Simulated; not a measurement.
MgSe:
```cif
data_Mg2Se2
_chemical_formula_sum 'Mg2 Se2'
_space_group_name_H-M_alt 'P63mc'
_space_group_IT_number 186
_space_group_name_Hall 'P 6c -2c'
_cell_length_a 4.17183
_cell_length_b 4.17183
_cell_length_c 6.71466
_cell_angle_alpha 90.000
_cell_angle_beta 90.000
_cell_angle_gamma 120.000
loop_
_atom_site_label
_atom_site_type_symbol
_atom_site_symmetry_multiplicity
_atom_site_Wyckoff_symbol
_atom_site_fract_x
_atom_site_fract_y
_atom_site_fract_z
_atom_site_occupancy
Mg1 Mg 2 b 0.66667 0.33333 0.49777 1
Se1 Se 2 b 0.33333 0.66667 0.37723 1
```

Relaxed with LDA.

### Question
Give the optical modes at the zone centre with their infrared and Raman activity from DFPT, LDA (plane waves, PAW).

### Answer
Transverse frequencies, without the LO–TO term; a row sums one degenerate level.

```tsv
ω (cm⁻¹)	degeneracy	IR ((D/Å)²/amu)	Raman (Å⁴/amu)	activity	symmetry
54	2	0.00	0.18	Raman	E2
163	1	0.00	0	silent	B1
269	1	9.38	17	IR+Raman	A1
277	2	0.00	6.0	Raman	E2
281	2	17.14	5.9	IR+Raman	E1
297	1	0.00	0	silent	B1
```

### Question
How high does the top mode go among those that the LO–TO term moves?

### Answer
342 cm⁻¹ for q along x, 342 cm⁻¹ for q along y, 335 cm⁻¹ for q along z.

Space group P6_3mc (wurtzite). The workflow started from a Materials Project entry (that database holds measured and hypothetical structures alike); the Crystallography Open Database copy checked does not list it. COD files the formula under space group No. 225, so this cell is another polymorph or a model. Its standing as an ambient phase is unchecked. The cell was relaxed with LDA under the symmetry of its start; phonons on a q-mesh show no instability.

Potentials: the later of the program's two PAW sets.
